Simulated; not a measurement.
MgF$_{2}$:
Space group Pa-3 (No. 205); a = 4.9540 Å, b = 4.9540 Å, c = 4.9540 Å, α = 90.00°, β = 90.00°, γ = 90.00°

```json
[
 {"atom": "Mg", "site": "4a", "symmetry": ".-3.", "x": "0.0000", "y": "0.0000", "z": "0.0000"},
 {"atom": "F", "site": "8c", "symmetry": ".3.", "x": "0.3401", "y": "0.3401", "z": "0.3401"}
]
```

Relaxed with PBEsol. Independent-particle spectrum: no excitons, no local fields, no scissors shift; 0.1 eV broadening; ε₁ of the summed bands alone.

Task: Tabulate the dielectric function from PBEsol in a plane-wave PAW code.

Result: 

```
E (eV)  ε₁ xx  ε₂ xx
------  -----  -----
0.0      1.97   0.00
0.4      1.97   0.00
0.8      1.98   0.00
1.2      1.98   0.00
1.6      1.99   0.00
2.0      2.00   0.00
2.4      2.01   0.00
2.8      2.02   0.00
3.2      2.03   0.00
3.6      2.05   0.00
4.0      2.08   0.00
4.4      2.10   0.00
4.8      2.13   0.00
5.2      2.17   0.00
5.6      2.22   0.00
6.0      2.28   0.00
6.4      2.38   0.00
6.8      2.58   0.04
7.2      2.60   0.27
7.6      2.64   0.36
8.0      2.61   0.56
8.4      2.54   0.66
8.8      2.48   0.73
9.2      2.44   0.78
9.6      2.40   0.82
10.0     2.38   0.87
10.4     2.35   0.91
10.8     2.34   0.96
11.2     2.33   1.01
11.6     2.33   1.07
12.0     2.35   1.15
```

Task: From ε at 7.8 eV (xx: 2.65 + 0.48i), find n, k, the normal reflectivity and the absorption coefficient.

Result: n = 1.63, k = 0.147, R = 6 %, α = 2kE/ħc = 120000 cm⁻¹.

With all bands, ε∞ without local fields is 2.19. DFPT, with local fields, gives 2.15.

The first step of the workflow began from a Materials Project structure, measured or hypothetical; the Crystallography Open Database copy checked does not list it. It is not the phase usual at ambient conditions (space group No. 136). Symmetry was held in the PBEsol relaxation; its stability against distortions is not shown here.

Potentials: the later of the program's two PAW sets.
